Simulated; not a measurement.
# RaPdAs (space group P-6m2, from a cell of BaAsPd)

Method: PBEsol, scalar-relativistic; no spin polarisation; PAW, 600 eV, Γ-centred 8×8×6 mesh, 0.05 eV Gaussian smearing. The datasets are the program's generated set soft_2.

```
As Ra Pd
1.0
     4.34743    0.00000    0.00000
    -2.17371    3.76498    0.00000
     0.00000    0.00000    4.88183
As Ra Pd
1 1 1
Direct
  0.66667 0.33333 0.50000
  0.00000 0.00000 0.00000
  0.33333 0.66667 0.50000
```

The cell came from substitution into a structure type; whether the compound takes it is for experiment to say.

The cell has space group P-6m2 (read at 0.01 Å). In it the stress is -0.08, -0.08, -0.09, 0.00, 0.00, 0.00 GPa and the largest force component 0.000 eV/Å. Each change below starts from this cell, without further relaxation. Stress is in GPa, positive in compression, in the order xx, yy, zz, yz, xz, xy; energies are counted from the cell above and are free energies with the smearing's entropy, which match forces and stress in a metal.

One atom was moved along a Cartesian axis, and these forces appeared. Which atom, and about how far?
```
atom  Fx (eV/Å)     Fy      Fz
 As1      0.000  0.000   0.169
 Ra2      0.000  0.000  -0.311
 Pd3      0.000  0.000   0.142
```

Atom 2 (Ra) is moved by 0.08 Å along z; the energy changes by 12.4 meV per cell.

A single strain component, atoms carried along, gave the stress -1.88, -3.24, -0.91, 0.00, 0.00, 0.00. Which component, and about how large?

An engineering strain of 3 % in yy; the energy changes by 25.9 meV per cell.

No spin–orbit coupling, a notable omission for heavy elements. The cell is a metal with an odd number of electrons, and spin polarisation wasn't tried.

Time and hardware: 3 timed runs behind this (PBEsol single point; inputs of 3 atoms) needed 13 to 25 s of wall time each, on 4 threads (processor not recorded). The program was a development build.
